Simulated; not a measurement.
FeBiO$_{3}$ in space group R-3 (No. 148; Bi on 6c, Fe on 3a, Fe on 3b, O on 18f), PBEsol (plane waves, PAW). The conduction-band minimum lies at T, with 1 equivalent valley. Second derivatives d²E/dk² of the lowest band at one valley (eV·Å²), along Cartesian directions:

```tsv
direction	d²E/dk²
[100]	6.760
[010]	6.758
[001]	6.783
[110]	6.760
[101]	6.772
[011]	6.773
```

Question: Find the principal effective masses, the density-of-states mass and the conductivity mass.

Answer: Off-diagonal terms follow from H_xy = H[110] − (H_xx + H_yy)/2, and m*/mₑ = 7.620 eV·Å² over each eigenvalue: 1.1, 1.1, 1.1. One valley's DOS mass (m₁m₂m₃)^(1/3) = 1.1, conductivity mass 3/(Σ 1/mᵢ) = 1.1 mₑ.

Question: What effective density of states Nc follows at 300 K for parabolic valleys?

Answer: Nc = 2.509e19 × 1 × (1.1)^(3/2) ≈ 2.9e19 cm⁻³.

The start of the workflow was typed in or built on a structure type; neither database checked (COD, Materials Project) lists it. It is not the phase usual at ambient conditions (space group No. 161). The cell was relaxed with PBEsol under the symmetry of its start, as lowered by the spin order; its stability against distortions is not shown here. Magnetic state: antiferromagnetic, chosen from 5 collinear starts compared on coarse meshes (ties went to the first, and starts can fall back to one state), not a proven ground state. No Hubbard U is applied. Point labels and valley counts follow the cell and symmetry of the run, lower than the named group. Scalar-relativistic: spin–orbit coupling is off unless named, which matters more the heavier the elements.

Potentials: the earlier of the program's two PAW sets. The files were generated under PBE; for other functionals the program regenerates the frozen cores, and for LDA and PBEsol the local potential too.

Edges and masses are those of Kohn–Sham bands, whose gap is no quasiparticle gap.
